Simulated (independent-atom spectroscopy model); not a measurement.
Simulated: angle-resolved photoelectron peak ratio of a uniform film on a substrate, with effective attenuation lengths from TPP-2M inelastic mean free paths (nominal band gaps) corrected for elastic scattering by the single-scattering albedo, Dirac-Hartree-Slater cross sections, magic-angle geometry in the dipole approximation. Angles are from the surface normal. Film Ta (15.86 g/cm³) on SrTiO₃ (5.12 g/cm³), photon energy 9251.7 eV, peaks Ta 3p3/2 (film) and Ti 1s (substrate).

Attenuation lengths: 6.87 nm for the film peak in the film, 4.36 nm for the substrate peak in the film and 5.83 nm in the substrate.

Question: The model is R = R∞·[1 − exp(−d/(L_f cos θ))]/exp(−d/(L_s cos θ)), with L_f and L_s the lengths of the film and substrate peaks in the film, and R∞ = 3.181 the ratio of the two bulk signals. How thick is the film?

| emission angle (°) | film/substrate ratio |
| --- | --- |
| 0 | 5.18 |
| 10 | 5.32 |
| 20 | 5.81 |
| 30 | 6.80 |
| 40 | 8.72 |
| 45 | 10.3 |
| 50 | 12.8 |
| 55 | 16.9 |

Answer: d = 5.0 nm. At normal emission 1 − exp(−d/L_f) = 0.517 and exp(−d/L_s) = 0.318, which gives R ≈ 5.18.
